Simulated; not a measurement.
Be5Au:
```yaml
crystal:
  lattice:
    - [0.00000, 3.05645, 3.05645]
    - [3.05645, 0.00000, 3.05645]
    - [3.05645, 3.05645, 0.00000]
  atoms:
    - { symbol: Be, position: [0.37533, 0.37533, 0.87400] }
    - { symbol: Be, position: [0.37533, 0.87400, 0.37533] }
    - { symbol: Be, position: [0.87400, 0.37533, 0.37533] }
    - { symbol: Be, position: [0.37533, 0.37533, 0.37533] }
    - { symbol: Au, position: [0.00000, 0.00000, 0.00000] }
    - { symbol: Be, position: [0.75000, 0.75000, 0.75000] }
```

Relaxed with PBE. Special points in fractions of this cell's reciprocal vectors: Γ (0.000, 0.000, 0.000); X (0.500, 0.000, 0.500); U (0.625, 0.250, 0.625); K (0.375, 0.375, 0.750); L (0.500, 0.500, 0.500); W (0.500, 0.250, 0.750).

### Question
List the band energies nearest the Fermi level at these points for PBE (plane waves, PAW).

### Answer
In eV from the Fermi level; about four levels below and three above (degenerate sets whole), none deeper than 8.9 eV; points with the same levels are listed once.

```
k                    below                above
-  -----------------------  -------------------
Γ  -4.26 -1.34 -1.34 -1.34  1.50 1.84 1.84 1.84
X  -4.77 -4.77 -3.45 -1.54       4.36 5.16 5.16
U  -5.33 -3.96 -2.85 -0.35       2.69 3.15 5.21
L  -6.30 -3.72 -2.56 -2.56       0.85 0.85 1.78
W  -5.55 -4.84 -1.27 -0.88       2.06 2.58 5.38
```

Space group F-43m. The workflow started from an entry of the Crystallography Open Database (COD). Its standing as an ambient phase is unchecked. The PBE relaxation kept the symmetry of its start; its stability against distortions is not shown here. Scalar-relativistic: spin–orbit coupling is off unless named, which matters more the heavier the elements.

Potentials: the later of the program's two PAW sets.
